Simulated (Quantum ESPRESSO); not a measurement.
Field gradients of BeBr₂ from the PAW reconstruction of the field gradient on a scalar-relativistic PBE ground state (a modified build of Quantum ESPRESSO, JTH datasets). The input of pw.x:

```
&CONTROL
  calculation = 'scf'
  prefix = 'x'
  pseudo_dir = './pseudo'
  outdir = './out'
  tprnfor = .true.
/
&SYSTEM
  ibrav = 0
  nat = 6
  ntyp = 2
  ecutwfc = 40
  ecutrho = 160
  occupations = 'fixed'
  nbnd = 22
/
&ELECTRONS
  conv_thr = 1e-11
/
ATOMIC_SPECIES
Be 9.012 Be.GGA_PBE-JTH.UPF
Br 79.904 Br.GGA_PBE-JTH.UPF
CELL_PARAMETERS angstrom
   -2.895230650000     5.342960600000     2.723135800000
    2.895230650000    -5.342960600000     2.723135800000
    2.895230650000     5.342960600000    -2.723135800000
ATOMIC_POSITIONS crystal
Be     0.250000000000     0.250000000000     0.000000000000
Be     0.750000000000     0.750000000000     0.000000000000
Br     0.113254688100     0.209370196700     0.322624884800
Br     0.886745311900     0.790629803300     0.677375115200
Br     0.386745311900     0.709370196700     0.096115508600
Br     0.613254688100     0.290629803300     0.903884491400
K_POINTS automatic
6 6 6 0 0 0
```
The cell was made here from a computed Materials Project entry: strained by -2 % along the third axis of the standard frame and by +1 % across it, atoms relaxed (PBE without dispersion, pw.x of Quantum ESPRESSO, symmetry kept). The parent is BeBr2 in Ibam; whether this form has been observed was not checked. Stability against distortions was not tested.

Vzz is the sum of three terms, each taken along its main axis: the smooth valence density, the ions (nucleus and frozen core) with the augmentation charges of all other spheres, and the all-electron minus smooth density in the atom's own sphere. The split hangs on the datasets.  Cores are frozen. Against all-electron runs on small test molecules, this scheme's |Vzz| missed by −5 % on Br.

| site | smooth valence density | ions and other spheres | own sphere | Vzz (a.u.) |
|---|---|---|---|---|
| Br (atoms 3, 4, 5, 6) | 0.042 | -0.104 | ? | ? |

Problem. Some entries are withheld; supply them.

Solution. 
- Br (atoms 3, 4, 5, 6), own sphere: -2.340
- Br (atoms 3, 4, 5, 6), Vzz (a.u.): -2.401
